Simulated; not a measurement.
ZnO:
```cif
data_O4Zn4
_chemical_formula_sum 'Zn4 O4'
_space_group_name_H-M_alt 'Fm-3m'
_space_group_IT_number 225
_space_group_name_Hall '-F 4 2 3'
_cell_length_a 4.26492
_cell_length_b 4.26492
_cell_length_c 4.26492
_cell_angle_alpha 90.000
_cell_angle_beta 90.000
_cell_angle_gamma 90.000
loop_
_atom_site_label
_atom_site_type_symbol
_atom_site_symmetry_multiplicity
_atom_site_Wyckoff_symbol
_atom_site_fract_x
_atom_site_fract_y
_atom_site_fract_z
_atom_site_occupancy
Zn1 Zn 4 b 0.50000 0.50000 0.50000 1
O1 O 4 a 0.00000 0.00000 0.00000 1
```
(The calculation used a cell of 2 atoms; values per cell refer to that cell.)

Relaxed with PBEsol. DFT-PBEsol with PAW potentials gives a gap of 0.87 eV.

Question: What gap does HSE06 give on the same cell (PAW)?

Answer: 2.75 eV, 1.87 eV more. The hybrid was solved on a coarser mesh and at special points; its gap is the smallest among all of these.

| k | v1 PBEsol | c1 PBEsol | v1 HSE06 | c1 HSE06 |
|---|---|---|---|---|
| Γ | -1.43 | 0.88 | -1.23 | 2.75 |
| X | -2.89 | 4.19 | ? | ? |
| L | 0.00 | 5.31 | ? | ? |
| W | -2.17 | 6.87 | ? | ? |
| K | -1.49 | 6.05 | ? | ? |

Question: Top valence (v1) and lowest conduction level (c1) in eV from each method's valence maximum (which need not be a listed point): supply the withheld HSE06 values.

Answer: 
- X, v1 HSE06: -2.80
- X, c1 HSE06: 6.45
- K, v1 HSE06: -1.55
- K, c1 HSE06: 8.35
- W, v1 HSE06: -2.27
- W, c1 HSE06: 9.22
- L, v1 HSE06: 0.00
- L, c1 HSE06: 7.30

Cost on shared cores: the PBEsol run (SCF on a 11×11×11 mesh, then bands and DOS) around 7 core-seconds (rough), the HSE06 run (SCF on 8×8×8, then a few points) about 80 core-seconds (a rough figure); the tasks are unlike.

This is a known high-pressure phase of the composition, computed here at zero pressure and temperature. The PBEsol relaxation kept the symmetry of its start; phonons on a q-mesh show no instability.

Potentials: the later of the program's two PAW sets.
